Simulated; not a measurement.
With DFT-r²SCAN with PAW potentials, AlIr in the rock salt structure (Fm-3m) relaxes to a = 5.008 Å. Al has 6 nearest neighbours from 2.50 Å (octahedral). Its formation energy from the elements is -0.036 eV/atom, with no fitted shifts.

Electronic character: no gap, with almost no states at the Fermi level (zero-gap or semimetallic). The screened hybrid HSE06 puts the gap at 0.10 eV (a hybrid on a coarse mesh can open a false gap in a semimetal). Gap from r²SCAN with spin–orbit coupling: about 0.14 eV on the mesh and path.

An equation-of-state fit gives a bulk modulus of 167 GPa. The relaxed-ion elastic constants in GPa are C11 = 332, C12 = 84.1, C44 = -94.0. Bader charges are Ir -2.01, Al +2.01 e.

The start of the workflow was typed in or built on a structure type; neither database checked (COD, Materials Project) lists it. Its standing as an ambient phase is unchecked. The cell was relaxed with r²SCAN under the symmetry of its start. At this level the phase is mechanically unstable. No spin polarisation was allowed. As this level gives no gap, shear constants depend on the k-mesh and smearing (Fermi–Dirac, 0.1 eV here). The references are the lowest solids computed at this level, not always the standard phases. Scalar-relativistic: spin–orbit coupling is off unless named, which matters more the heavier the elements.

Potentials: the later of the program's two PAW sets.
